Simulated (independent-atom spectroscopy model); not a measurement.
Neutron scattering length density of Ni₃Pb₂Se₂

Material: Ni₃Pb₂Se₂, density 9.552 g/cm³ (from a cell in the Crystallography Open Database). Computed from tabulated neutron scattering lengths and cross sections; absorption goes as the wavelength, and magnetic scattering is left out.

Wavelength 1 Å.

```
Scattering length density                                : 5.05 × 10⁻⁶ Å⁻²
Critical q                                               : 0.0159 Å⁻¹
Absorption coefficient                                   : 0.159 cm⁻¹
Incoherent coefficient                                   : 0.125 cm⁻¹
N × coherent cross section (no crystal structure)        : 0.600 cm⁻¹
1/e length, absorption and incoherent                    : 35.2 mm
X-ray scattering length density at Cu Kα (rₑNΣf₁, Henke) : 64.5 × 10⁻⁶ Å⁻²
```
